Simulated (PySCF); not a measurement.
A molecule has these computed properties:

| Property | Result |
|---|---|
| highest occupied level (B3LYP/def2-TZVPD, PySCF; gas phase, geometry B3LYP-D3(BJ)/def2-TZVP) | -8.05 eV |
| mean static polarisability (B3LYP/def2-TZVPD, PySCF; gas phase, geometry B3LYP-D3(BJ)/def2-TZVP) | 51.4 bohr³ |
| mean static polarisability (ωB97X/def2-TZVPD, PySCF; gas phase, geometry B3LYP-D3(BJ)/def2-TZVP) | 50.3 bohr³ |
| dipole moment (B3LYP/def2-TZVPD, PySCF; gas phase, geometry B3LYP-D3(BJ)/def2-TZVP) | 1.28 D |
| orbital gap (ωB97X/def2-TZVPD, PySCF; gas phase, geometry B3LYP-D3(BJ)/def2-TZVP) | 10.75 eV |
| dipole moment (ωB97X/def2-TZVPD, PySCF; gas phase, geometry B3LYP-D3(BJ)/def2-TZVP) | 1.35 D |
| orbital gap (B3LYP/def2-TZVPD, PySCF; gas phase, geometry B3LYP-D3(BJ)/def2-TZVP) | 6.07 eV |
| highest occupied level (ωB97X/def2-TZVPD, PySCF; gas phase, geometry B3LYP-D3(BJ)/def2-TZVP) | -10.62 eV |

Problem. Which substance is it?
A) H5AlO (SMILES O.[AlH3])
B) H2AlBr (SMILES [AlH2][Br])
C) C2H6Al (SMILES [CH3][Al][CH3], multiplicity 2)
D) AlBr2+ (SMILES [Br][Al+][Br])

Solution. B, H2AlBr (SMILES [AlH2][Br]). The others differ: H5AlO (SMILES O.[AlH3]) has dipole moment 4.49 D (ωB97X/def2-TZVPD, PySCF; gas phase, geometry TPSSh-D3(BJ)/def2-TZVP) and mean static polarisability 41.8 bohr³ (ωB97X/def2-TZVPD, PySCF; gas phase, geometry TPSSh-D3(BJ)/def2-TZVP); AlBr2+ (SMILES [Br][Al+][Br]) has highest occupied level -17.03 eV (ωB97X/def2-TZVPD, PySCF) and mean static polarisability 58.1 bohr³ (ωB97X/def2-TZVPD, PySCF); C2H6Al (SMILES [CH3][Al][CH3], multiplicity 2) has dipole moment 0.41 D (ωB97X/def2-TZVPD, PySCF) and mean static polarisability 67.5 bohr³ (ωB97X/def2-TZVPD, PySCF).
